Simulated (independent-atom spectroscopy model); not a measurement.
Angle-resolved photoemission from 1.1 nm CdTe on SiO₂

Calculated: angle-resolved photoelectron peak ratio of a uniform film on a substrate, with effective attenuation lengths from TPP-2M inelastic mean free paths (nominal band gaps) corrected for elastic scattering by the single-scattering albedo, Dirac-Hartree-Slater cross sections, magic-angle geometry in the dipole approximation. Angles are from the surface normal. Film CdTe (5.84 g/cm³) on SiO₂ (2.2 g/cm³), photon energy 1486.7 eV, peaks Te 3d5/2 (film) and O 1s (substrate).

Attenuation lengths: 1.53 nm for the film peak in the film, 1.58 nm for the substrate peak in the film and 2.59 nm in the substrate.

The ratio is R = R∞·[1 − exp(−d/(L_f cos θ))]/exp(−d/(L_s cos θ)), with L_f and L_s the first two lengths and R∞ = 1.191 the ratio of the bulk signals, which holds the third.

| emission angle (°) | film/substrate ratio |
| --- | --- |
| 0 | 1.23 |
| 10 | 1.25 |
| 20 | 1.34 |
| 30 | 1.50 |
| 40 | 1.80 |
| 45 | 2.04 |
| 50 | 2.37 |
| 55 | 2.86 |
